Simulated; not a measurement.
Input file for the program:

Input:
```yaml
crystal:
  lattice:
    - [4.4701868084, 0.0, 0.0]
    - [-2.2350934042, 3.8712953357, 0.0]
    - [0.0, 0.0, 10.2267536664]
  atoms:
    - { symbol: Cu, position: [0.2934014169, 0.0, 0.3333333333] }
    - { symbol: Cu, position: [0.0, 0.2934014169, 0.6666666667] }
    - { symbol: Cu, position: [0.7065985831, 0.7065985831, 0.0] }
    - { symbol: I, position: [0.5372833448, 0.0, 0.8333333333] }
    - { symbol: I, position: [0.0, 0.5372833448, 0.1666666667] }
    - { symbol: I, position: [0.4627166552, 0.4627166552, 0.5] }
kpoints:
  mp_grid: { grid: [7, 7, 3] }
basis: { xc_grid: 2 }
hamiltonian:
  xc: pbe
  pseudopotentials: { kind: paw }
scf:
  occupations: { method: gaussian, width: 0.01 }
relax:
  f_tol: 0.01
  max_steps: 150
  cell: { stress_tol: 0.1 }
output: { eigenvalues: true }
```

Output (shortened):

```
Pseudopotential: Cu, paw, valence charge 19
Pseudopotential: I, paw, valence charge 17
Functional definition: PBE
Crystal: 6 atoms, lattice volume = 176.978 Å³
Basis set: ecut = 420 eV, 3473 PW (Γ), exchange–correlation on 60×60×144 points (8 copies of the dense FFT grid, shifted against one another)
Bands: 65, of which v1, the nominal top of the filled ones, is band 54 counted from 1 (53 counted from 0)
Symmetry: 6 space group operations
Space group: P3121 (ITA 152), of the structure as read, at distance tolerance 5.6e-5 Å
k-points: 20 of 147 (time reversal used)
SCF iter   1: F=—  HF=-42414.176235 eV  |F-HF|=—  |Δ(HF+E_count)|=         —  Δρ=1.88e-3  dr2=4.23e-3  ethr=1.77e-3  ⟨swp⟩=7.0  Hψ=5292  notcnv=0  defer=10
preconditioner: auto → Resta (q_TF=auto, 2.513 Å⁻¹)
SCF iter   2: F=—  HF=-42414.176874 eV  |F-HF|=—  |Δ(HF+E_count)|=   6.40e-4  Δρ=1.20e-3  dr2=1.54e-3  ethr=3.91e-6  ⟨swp⟩=2.9  Hψ=2614  notcnv=0  defer=79
SCF iter   3: F=—  HF=-42414.176794 eV  |F-HF|=—  |Δ(HF+E_count)|=   8.05e-5  Δρ=8.73e-4  dr2=9.07e-4  ethr=1.43e-6  ⟨swp⟩=2.0  Hψ=2322  notcnv=0  defer=79
SCF iter   4: F=—  HF=-42414.176685 eV  |F-HF|=—  |Δ(HF+E_count)|=   1.09e-4  Δρ=1.77e-4  dr2=6.46e-5  ethr=8.39e-7  ⟨swp⟩=2.0  Hψ=1791  notcnv=0  defer=79
SCF iter   5: F=—  HF=-42414.176730 eV  |F-HF|=—  |Δ(HF+E_count)|=   4.44e-5  Δρ=7.77e-5  dr2=1.03e-5  ethr=5.98e-8  ⟨swp⟩=2.0  Hψ=1714  notcnv=0  defer=79
SCF iter   6: F=—  HF=-42414.176738 eV  |F-HF|=—  |Δ(HF+E_count)|=   8.74e-6  Δρ=1.78e-5  dr2=6.06e-7  ethr=9.52e-9  ⟨swp⟩=2.0  Hψ=1761  notcnv=0  defer=79
SCF iter   7: F=—  HF=-42414.176739 eV  |F-HF|=—  |Δ(HF+E_count)|=   1.02e-6  Δρ=1.06e-5  dr2=1.72e-7  ethr=5.61e-10  ⟨swp⟩=2.0  Hψ=1761  notcnv=0  defer=79
SCF iter   8: F=-42414.176740 eV  HF=-42414.176740 eV  |F-HF|=2.33e-9  |Δ(HF+E_count)|=   9.04e-8  Δρ=1.69e-6  dr2=6.54e-9  ethr=9.26e-11  ⟨swp⟩=11.4  Hψ=6098  notcnv=0
SCF 1 converged in 8 iterations: F = -42414.176740 eV  dr2 = 6.54e-9
relax step   1: F+E_penalty+E_count = -42414.17673955 eV  Δ(F+E_penalty+E_count) = +0.000e0 eV  max|allowed force component| = 3.266e-3 eV/Å  Δτ_max = 0.0000 Å  P = -0.008 GPa  Ω = 176.978 Å³  (8 SCF iters, dr2 threshold 1.00e-7 eV, accepted)
Crystal: 6 atoms, lattice volume = 176.978 Å³
iter 1 solved again at ethr=3.56e-7 eV; its pass at ethr=3.10e-3 eV (dr2=3.85e-4 eV) is discarded
SCF iter   1: F=—  HF=-42414.176730 eV  |F-HF|=—  |Δ(HF+E_count)|=         —  Δρ=3.25e-6  dr2=1.59e-8  ethr=3.56e-7  ⟨swp⟩=4.8  Hψ=8756  notcnv=0
preconditioner: auto → Resta (q_TF=auto, 2.513 Å⁻¹)
SCF iter   2: F=—  HF=-42414.176740 eV  |F-HF|=—  |Δ(HF+E_count)|=   1.00e-5  Δρ=4.76e-6  dr2=2.10e-8  ethr=1.47e-11  ⟨swp⟩=3.9  Hψ=3382  notcnv=0
SCF iter   3: F=—  HF=-42414.176740 eV  |F-HF|=—  |Δ(HF+E_count)|=   3.28e-9  Δρ=1.09e-6  dr2=2.31e-9  ethr=1.47e-11  ⟨swp⟩=2.0  Hψ=1681  notcnv=0
SCF iter   4: F=—  HF=-42414.176740 eV  |F-HF|=—  |Δ(HF+E_count)|=   1.30e-9  Δρ=1.18e-6  dr2=1.78e-9  ethr=2.14e-12  ⟨swp⟩=2.0  Hψ=1715  notcnv=0
SCF iter   5: F=—  HF=-42414.176740 eV  |F-HF|=—  |Δ(HF+E_count)|=   1.53e-9  Δρ=4.72e-7  dr2=2.60e-10  ethr=1.64e-12  ⟨swp⟩=2.0  Hψ=1840  notcnv=0
SCF iter   6: F=-42414.176740 eV  HF=-42414.176740 eV  |F-HF|=1.46e-11  |Δ(HF+E_count)|=    0.00e0  Δρ=9.88e-8  dr2=2.08e-11  ethr=1.00e-12  ⟨swp⟩=4.8  Hψ=4783  notcnv=0
SCF 2 converged in 6 iterations: F = -42414.176740 eV  dr2 = 2.08e-11
relax step   2: F+E_penalty+E_count = -42414.17673956 eV  Δ(F+E_penalty+E_count) = -7.334e-9 eV  max|allowed force component| = 3.277e-3 eV/Å  Δτ_max = 0.0000 Å  P = -0.008 GPa  Ω = 176.978 Å³  stress off target by 1.21e-2 GPa  SCF on the basis re-selected at …
basis re-selected at this cell: Δ(F+E_penalty+E_count) = -7.334e-9 eV, ΔP =  0.000 GPa vs the last step
the relaxation is at rest under the 6 symmetry operations that the run kept from its start: a minimum is not shown …
SCF converged after 6 iterations
Free energy (F): -42414.176740 eV
Harris-Foulkes:  -42414.176740 eV  (|F-HF|=1.46e-11)
Internal energy: -42414.176740 eV  (E = F + TS)
E sigma→0 (E₀):  -42414.176740 eV
Fermi energy:    7.782250 eV
--- Per-component energies (eV) ---
  E_band       = -2666.698779
  E_kinetic    = 1466.794946
  E_local      = -22866.204662  (includes V_loc(G=0)·N_el)
  E_nonlocal   = 940.795264
  E_hartree    = 10595.071648
  E_xc         = -643.821194
  E_vxc        = -720.282157  (∫ρ·V_xc dr)
  E_paw        = -19476.848516  (= ΣΔE_a)
  E_vpaw       = -2677.945605  (= ΣTr[D̂ρ^β])
  E_aug_tail   = 0.000798  (compensation charges beyond the density's cutoff)
  E_ewald      = -12429.965024
  E_smearing   =  0.000000  (= −TS)
  E_closure    = 0.000000  (closes the sum)
  Σ components = -42414.176740   (vs F -42414.176740, Δ=0.00e0)
  [band-id]    e_kinetic+e_local+e_nonlocal+2·e_hartree+e_vxc+e_vpaw+e_augmentation_tail = -2666.698120   (vs E_band -2666.698779, Δ=6.59e-4)
--- Forces (eV/Å), atoms counted from 1 ---
  atom   1  Cu    -0.00113664     0.00000000     0.00000000
  atom   2  Cu     0.00056832    -0.00098436     0.00000000
  atom   3  Cu     0.00056832     0.00098436     0.00000000
  atom   4  I      0.00327707     0.00000000     0.00000000
  atom   5  I     -0.00163854     0.00283803     0.00000000
  atom   6  I     -0.00163854    -0.00283803     0.00000000
  max |Σ_I F_I| component: 6.01e-17 eV/Å
--- Stress (GPa, compression-positive) ---
       -0.005981       0.000000       0.000000
        0.000000      -0.005981       0.000000
        0.000000       0.000000      -0.012111
  P = ⅓ Tr σ = -0.0080 GPa (-0.080 kbar)
--- Band table (eV; the first three rows and the last of 20) ---
  k-point 0: bands = ["-104.0276", "-104.0276", "-104.0276", "-61.5505", "-61.5505", "-61.5505", "-61.3960", "-61.3960", "-61.3960", "-61.3832", "-61.3832", "-61.3832", "-38.1591", "-38.1591", "-38.1591", "-38.1583", "-38.1583", "-38.1580", "-38.1120", …
  k-point 1: bands = ["-104.0276", "-104.0276", "-104.0276", "-61.5505", "-61.5505", "-61.5505", "-61.3960", "-61.3960", "-61.3960", "-61.3832", "-61.3832", "-61.3832", "-38.1592", "-38.1591", "-38.1591", "-38.1585", "-38.1581", "-38.1580", "-38.1120", …
  k-point 2: bands = ["-104.0276", "-104.0276", "-104.0276", "-61.5505", "-61.5505", "-61.5505", "-61.3960", "-61.3960", "-61.3960", "-61.3832", "-61.3832", "-61.3832", "-38.1592", "-38.1591", "-38.1591", "-38.1584", "-38.1583", "-38.1580", "-38.1120", …
  k-point 19: bands = ["-104.0276", "-104.0276", "-104.0276", "-61.5505", "-61.5505", "-61.5505", "-61.3960", "-61.3960", "-61.3960", "-61.3832", "-61.3832", "-61.3832", "-38.1592", "-38.1591", "-38.1589", "-38.1587", "-38.1581", "-38.1579", "-38.1119", …
--- Relaxed structure (1 steps of the walk, 1 accepted, 1 SCFs on fresh bases) ---
  F+E_penalty+E_count = -42414.17673956 eV   max|allowed force component| = 3.277e-3 eV/Å   (the final SCF, on the basis selected at the relaxed cell)
  cell:  # Å, volume = 176.9782 Å³
    - [4.470186808378938, 0.0, 0.0]
    - [-2.235093404189469, 3.8712953357182407, 0.0]
    - [0.0, 0.0, 10.2267536664]
  atoms:
    - { symbol: Cu, position: [0.2934014169, 0.0, 0.33333333333333337] }
    - { symbol: Cu, position: [2.7755575615628914e-17, 0.29340141690000004, 0.6666666666666667] }
    - { symbol: Cu, position: [0.7065985831, 0.7065985831, 0.0] }
    - { symbol: I, position: [0.5372833448, 0.0, 0.8333333333333336] }
    - { symbol: I, position: [0.0, 0.5372833448, 0.16666666666666666] }
    - { symbol: I, position: [0.46271665520000005, 0.46271665520000005, 0.5] }
```

Cost: very roughly 70 core-seconds on shared cores.

Space group P3_121. The start of the workflow was typed in or built on a structure type; neither database checked (COD, Materials Project) lists it. It is not the phase usual at ambient conditions (space group No. 216). Symmetry was held in the PBE relaxation; its stability against distortions is not shown here. No spin polarisation was allowed. Scalar-relativistic: spin–orbit coupling is off unless named, which matters more the heavier the elements.

Potentials: the later of the program's two PAW sets.

The program is a plane-wave DFT code.
